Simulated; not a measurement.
**The P–O system**

Level of theory: DFT PBE, scalar-relativistic, plane waves, PAW. Settings: cutoff 420 eV, Γ-centred meshes spaced at most about 0.3 Å⁻¹, and about 0.25 Å⁻¹ or finer for metals (2π included), Gaussian smearing. No spin polarisation.

Energies over the elements count from the elements' standard structures at the same level (O₂ as a molecule), with no fitted energy shifts. The references include black phosphorus.

These are static total energies at zero pressure. No dispersion correction is applied, so the spacing and binding between layers, chains or molecules are poorly described (P4O Cmmm, P2O3 P2_1/m). Kohn–Sham gaps at this level usually fall short of measured ones. In P3O2 R-3m an odd number of electrons in the primitive cell allows no gap without spin; a larger cell or a magnetic state could open one. A magnetic state wasn't ruled out in cells without spin, among them PO2 Im-3m. The reference form of P is held partly by dispersion forces, which this level lacks.

Database cells and invented structures were relaxed alike (other known phases may be missing); the table has the lowest at each composition (cells that fell apart into unbonded atoms are left out). Compounds that the Crystallography Open Database lists and that weren't computed: P2O9, P4O7. With those missing, distances from the hull are lower bounds, and a phase on this hull needn't be on the true one. The lowest database cell of P (-0.001) lies slightly below the reference, and the hull starts from that value.

```
phase  lowest structure                                                reached from  V (Å³/atom)  ΔE_f (eV/atom)  above hull (eV/atom, at least)  gap on mesh (eV)
  P4O     Cmmm (No. 65)                                           OsCl4 type (Cmmm)         18.5           0.279                           0.820              0.00
 P3O2    R-3m (No. 166)              anti-corundum type (R-3c), changed on relaxing         11.4          -0.548                           0.533              0.00
 P2O3   P2_1/m (No. 11)                                  a cell as deposited in COD         20.9          -1.524                           0.098              3.90
  PO2   Im-3m (No. 229)  4-connected net, bridging atoms on its edges, bridges bent         24.1          -1.222                           0.580              0.00
 P2O5     Fdd2 (No. 43)                                  a cell as deposited in COD         13.7          -1.931                           0.000              5.24
```

On the hull of the phases computed: P2O5.

P2O3 in this cell would release 98 meV/atom by parting into 16.0 % P + 84.0 % P2O5 (shares of atoms). P3O2 in this cell would release 0.53 eV/atom by parting into 44.0 % P + 56.0 % P2O5 (shares of atoms). PO2 in this cell would release 0.58 eV/atom by parting into 6.7 % P + 93.3 % P2O5 (shares of atoms). Some candidate types were left out of the draw beforehand, so a known form may be missing.
